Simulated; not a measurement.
SiB2W2 in space group P-6m2 (No. 187; W on 2h, Si on 1a, B on 1b, B on 1f) under volume change, plane-wave PAW r²SCAN, shape and atoms relaxed at each volume.

```tsv
V (Å³/atom)	E − E(relaxed) (meV/atom)	P (GPa)
10.153	95.1	32.92
10.488	40.0	20.19
10.822	9.5	9.31
11.157	0.0	0.01
11.492	8.5	-7.97
11.827	32.5	-14.77
12.161	69.5	-20.56
```

Problem. What does a third-order Birch–Murnaghan fit give for V₀, B₀ and B′?

Solution. V₀ = 11.16 Å³/atom, B₀ = 286 GPa, B′ = 4.2.

The start of the workflow was typed in or built on a structure type; neither database checked (COD, Materials Project) lists it. Whether it is the stable phase at ambient conditions was not checked. The cell was relaxed with r²SCAN under the symmetry of its start; its stability against distortions is not shown here. The run is not spin-polarised. Spin–orbit coupling is left out wherever it is not named.

Potentials: the earlier of the program's two PAW sets. The files were generated under PBE; for other functionals the program regenerates the frozen cores, and for LDA and PBEsol the local potential too.
